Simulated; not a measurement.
GeO2:
Space group P3₂21 (No. 154); a = b = 5.064 Å, c = 5.700 Å, α = β = 90.00°, γ = 120.00°

| atom | site | symmetry | x | y | z |
|---|---|---|---|---|---|
| Ge | 3a | .2. | 0.5438 | 0.5438 | 0.0000 |
| O | 6c | 1 | 0.2954 | 0.4012 | 0.2383 |

Relaxed at zero pressure with plane-wave PAW HSE06.

The volume is lowered by 9 % and shape and atoms relax at that volume. What pressure results, and how do the axes share the change?

4.1 GPa; a -3.8 %, b -3.8 %, c -1.6 %; the energy rises by 15 meV/atom.

The gap sampled on the k-mesh is 5.49 eV before. And after?

5.63 eV.

Give the new structure.


Space group P3₂21 (No. 154); a = b = 4.8701 Å, c = 5.6077 Å, α = β = 90.00°, γ = 120.00°

```
atom  site  symmetry       x       y       z
----  ----  --------  ------  ------  ------
Ge      3a       .2.  0.5558  0.5558  0.0000
O       6c         1  0.3115  0.3900  0.2474
```

The phase is kept; no other phase was compared at this pressure.

Space group P3_221. The HSE06 relaxation kept the symmetry of its start. Spin–orbit coupling is left out wherever it is not named.

Potentials: the later of the program's two PAW sets.
